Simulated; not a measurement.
B$_{2}$Ir (MoSi2 or CaC2 type, space group No. 139) at seven volumes, DFT-PBEsol with PAW potentials, shape and atoms relaxed at each. One row is withheld.

| V (Å³/atom) | P (GPa) |
|---|---|
| 8.022 | 37.97 |
| 8.286 | 23.16 |
| 8.551 | 10.60 |
| 8.815 | 0.00 |
| 9.080 | -8.99 |
| 9.344 | -16.34 |
| 9.609 | ? |

Task: Fit the shown pressures and predict the withheld one.

Result: Third-order Birch–Murnaghan: P = (3/2)B₀(x^(7/2) − x^(5/2))[1 + (3/4)(B′ − 4)(x − 1)] with x = (V₀/V)^(2/3). Least squares on the six rows gives V₀ = 8.816 Å³/atom, B₀ = 322.8 GPa, B′ = 4.68. At V = 9.609, x = 0.9442 and P = -22.74 GPa. The run itself gave -22.56 GPa.

Space group I4/mmm (MoSi2 or CaC2 type). A made-up cell: these elements were put on the sites of a structure type; neither database checked (COD, Materials Project) lists it. Its standing as an ambient phase is unchecked. The cell was relaxed with PBEsol under the symmetry of its start; whether a distortion lowers the energy is not shown. No spin polarisation was allowed. Spin–orbit coupling is left out wherever it is not named.

Potentials: the earlier of the program's two PAW sets. The files were generated under PBE; for other functionals the program regenerates the frozen cores, and for LDA and PBEsol the local potential too.
